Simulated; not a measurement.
YAl3 (space group P6_3/mmc)

```
CELL_PARAMETERS angstrom
      6.20798     0.00000     0.00000
     -3.10399     5.37627     0.00000
      0.00000     0.00000     4.59292
ATOMIC_POSITIONS crystal
  Y  0.33333 0.66667 0.75000
  Y  0.66667 0.33333 0.25000
  Al 0.14789 0.29579 0.25000
  Al 0.85211 0.70421 0.75000
  Al 0.85211 0.14789 0.75000
  Al 0.14789 0.85211 0.25000
  Al 0.70421 0.85211 0.25000
  Al 0.29579 0.14789 0.75000
```

The slice is a (-1 1 0 0) plane (indices of the conventional cell) through the point (0.852, 0.148, 0.750) (fractional), spanned by u = [001] and v = [110] in vectors of this cell: u (4.59 Å) and v (6.21 Å, at 90° to u). It covers one period; positions are fractions (u, v).

Computed with PBEsol (plane waves to 420 eV, PAW, scalar-relativistic). k mesh 9×9×10. Inside the PAW spheres the values are not all-electron values, and peaks at nuclei hang on which shells count as valence. This structure of YAl3 comes from the Materials Project and wasn't matched to a measured cell, so whether it has been observed is unchecked. YAl3 is run without spin polarisation. YAl3 was relaxed with its symmetry unable to fall.

Three fields on this plane, each scaled to ten steps between its own extremes (0 low, 9 high; the total valence density on a logarithmic scale, the potential cut 8 eV below its top; x marks points blanked near nuclei; v = 0 in the bottom row):

Map A
```
|xxxxx157776677751xxxx|
|xxxxx366654456663xxxx|
|xxxx14653100135641xxx|
|xxx146540xxxx045641xx|
|113566520xxxx02566531|
|45677751xxxxxx1577765|
|55677751xxxxxx1577765|
|224566530xxxx03566542|
|000145542000024554100|
|xx000355443344553000x|
|xxxx01466666666410xxx|
|xxxx00367888876300xxx|
|xxxxx026899998620xxxx|
|xxxxx026899998620xxxx|
|xxxxx026899998620xxxx|
|xxxx00367888876300xxx|
|xxxx01466666666410xxx|
|xx000355443344553000x|
|000145542000024554100|
|224566530xxxx03566542|
|55677751xxxxxx1577765|
|45677751xxxxxx1577765|
|113566520xxxx02566531|
|xxx146540xxxx045641xx|
|xxxx14653100135641xxx|
|xxxxx366654456663xxxx|
|xxxxx157776677751xxxx|
|xxxxx057877778750xxxx|
```

Map B
```
|xxxxx998888888899xxxx|
|xxxxx998888888899xxxx|
|xxxx99999888899999xxx|
|xxx999999xxxx999999xx|
|888999999xxxx99999988|
|66678999xxxxxx9998766|
|22346799xxxxxx9976432|
|000135799xxxx99753100|
|211012589999998521011|
|xx520036899998630025x|
|xxxx20136888863102xxx|
|xxxx61014677641016xxx|
|xxxxx200355553002xxxx|
|xxxxx200245542002xxxx|
|xxxxx200355553002xxxx|
|xxxx61014677641016xxx|
|xxxx20136888863102xxx|
|xx520036899998630025x|
|211012589999998521011|
|000135799xxxx99753100|
|22346799xxxxxx9976432|
|66678999xxxxxx9998766|
|888999999xxxx99999988|
|xxx999999xxxx999999xx|
|xxxx99999888899999xxx|
|xxxxx998888888899xxxx|
|xxxxx998888888899xxxx|
|xxxxx988888888889xxxx|
```

Map C
```
|xxxxx443333333344xxxx|
|xxxxx443333333344xxxx|
|xxxx44444444444444xxx|
|xxx444444xxxx444444xx|
|333333344xxxx44333333|
|22222334xxxxxx4332222|
|22222233xxxxxx3322222|
|322222233xxxx33222222|
|664322223333332222346|
|xx964212223322212469x|
|xxxx63111122111136xxx|
|xxxx94100111100149xxx|
|xxxxx610000000016xxxx|
|xxxxx620000000026xxxx|
|xxxxx610000000016xxxx|
|xxxx94100111100149xxx|
|xxxx63111122111136xxx|
|xx964212223322212469x|
|664322223333332222346|
|322222233xxxx33222222|
|22222233xxxxxx3322222|
|22222334xxxxxx4332222|
|333333344xxxx44333333|
|xxx444444xxxx444444xx|
|xxxx44444444444444xxx|
|xxxxx443333333344xxxx|
|xxxxx443333333344xxxx|
|xxxxx443333333344xxxx|
```

### Question
Assign the maps to these fields: electron localisation function (ELF); valence electron density; electrostatic potential energy of an electron, from the cell's mean.

### Answer
A is the electrostatic potential energy of an electron, from the cell's mean; B is the electron localisation function (ELF); C is the valence electron density.
